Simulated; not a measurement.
Input and command of a plane-wave DFT calculation:

```yaml
crystal:
  lattice:
    - [3.2079250347, 0.0, 0.0]
    - [-1.6039625173, 2.7781445734, 0.0]
    - [0.0, 0.0, 4.5827504338]
  atoms:
    - { symbol: Li, position: [0.0, 0.0, 0.0] }
    - { symbol: Li, position: [0.0, 0.0, 0.5] }
    - { symbol: Co, position: [0.3333333333, 0.6666666667, 0.25], spin: 1.72 }
    - { symbol: Co, position: [0.6666666667, 0.3333333333, 0.75], spin: 1.72 }
basis:
  ecutwfc: 420
kpoints:
  mp_grid: { grid: [6, 6, 4] }
hamiltonian:
  xc: pbe
scf:
  occupations: { method: gaussian, width: 0.1 }
  lower_state_search: "off"
output:
  forces: true
  stress: true
  eigenvalues: true
  populations: true
magnetization:
  spin_polarized: true
relax:
  adjacent_minimum: "off"
  f_tol: 0.04
  max_steps: 70
  cell: { stress_tol: 0.4 }
```

```bash
dft run input.yaml --threads 1 --pin off --max-ram 2560MiB --backend cpu --events-out ev --progress --plain --runs-dir out
```

Processor: Intel(R) Xeon(R) 6975P-C (Granite Rapids), 1 thread, on a host shared with other jobs.

**Question.** Estimate time, memory and problem size.

**Answer.** About 56 s on 1 thread of Intel(R) Xeon(R) 6975P-C (Granite Rapids), with other jobs on the host, peak memory 0.39 GiB. It solves 27 bands at 21 k points (the mesh reduced by the symmetry that the task leaves, which can be less than the crystal's) with about 863 plane waves (on the last cell), in 283 SCF iterations over 33 ionic steps.
